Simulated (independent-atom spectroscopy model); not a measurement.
**Microprobe k-ratios of EuGe₃Ir**

Material: EuGe₃Ir, density 9.207 g/cm³ (from a DFT-relaxed cell). k-ratios are calculated against notional pure-element standards by Monte Carlo with 8000 tracks; absorption is included, secondary fluorescence is not, and H to Be give no line.

Beam 20 keV at normal incidence, take-off angle 52.5°.

| line | mass share (%) | k-ratio | k / mass fraction | escaping fraction | mean depth (nm) |
| --- | --- | --- | --- | --- | --- |
| Eu Lα | 27.0 | 0.257 | 0.95 | 0.92 | 260 |
| Ge Lα | 38.8 | 0.245 | 0.63 | 0.39 | 320 |
| Ir Mα | 34.2 | 0.223 | 0.65 | 0.49 | 310 |

Run: 0.92 s of CPU time on 1 thread of Intel(R) Xeon(R) Processor @ 2.60GHz (shared host), peak memory 0.87 GiB. The time includes the standards where they had not yet been cached.
